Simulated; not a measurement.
CaBr2:
```
CaBr2
1.0
    6.70979     0.00000     0.00000
    0.00000     6.96723     0.00000
    0.00000     0.00000     4.38395
Br Ca
4 2
Direct
  0.27512   0.32938   0.00000
  0.72488   0.67062   0.00000
  0.77512   0.17062   0.50000
  0.22488   0.82938   0.50000
  0.00000   0.00000   0.00000
  0.50000   0.50000   0.50000
```

This is the PBE-relaxed structure. x, y and z are the axes in which the lattice vectors are written.

**Question.** All from DFT-PBE with PAW potentials, unless another level is named. Give the band gap.

**Answer.** 4.55 eV (direct).

**Question.** What about the hole effective mass?

**Answer.** 1.3 along y, 2.7 along z (mₑ).

**Question.** Next, the formation energy from the elements (no fitted shifts)?

**Answer.** -2.05 eV/atom.

**Question.** And the weight of the conduction-edge state by species (Voronoi cells)?

**Answer.** Ca 67 %, Br 33 %.

**Question.** Next, the valence-band maximum?

**Answer.** at Γ.

Space group Pnnm. The workflow started from an entry of the Crystallography Open Database (COD). Its standing as an ambient phase is unchecked. Symmetry was held in the PBE relaxation; its stability against distortions is not shown here. The references are the lowest solids computed at this level, not always the standard phases. Spin–orbit coupling is left out wherever it is not named.

Potentials: the later of the program's two PAW sets.
